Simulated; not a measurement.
BaZrO$_{3}$:
```
BaZrO3
1.0
   -2.97274     2.97274     4.20599
    2.97274    -2.97274     4.20599
    2.97274     2.97274    -4.20599
Ba Zr O
2 2 6
Direct
  0.75000   0.25000   0.50000
  0.25000   0.75000   0.50000
  0.00000   0.00000   0.00000
  0.50000   0.50000   0.00000
  0.75000   0.75000   0.00000
  0.25000   0.25000   0.00000
  0.24285   0.74285   0.98571
  0.75715   0.25715   0.01429
  0.74285   0.75715   0.50000
  0.25715   0.24285   0.50000
```

Relaxed with r²SCAN.

**Question.** Give the Bader charges and basin volumes of the independent atoms, r²SCAN (plane waves, PAW).

**Answer.** 

| atom | Bader charge (e) | Bader volume (Å³) |
|---|---|---|
| Ba1 | +1.58 | 22.6 |
| Zr3 | +2.64 | 9.9 |
| O5 | -1.41 | 14.0 |
| O7 | -1.41 | 14.0 |

Space group I4/mcm (nearly cubic perovskite). The cell lies within 0.15 Å of space group Pm-3m (cubic perovskite), so the lower symmetry may be a remainder of the relaxation. Symmetry was held in the r²SCAN relaxation. The run is not spin-polarised. Spin–orbit coupling is left out wherever it is not named.

Potentials: the later of the program's two PAW sets.
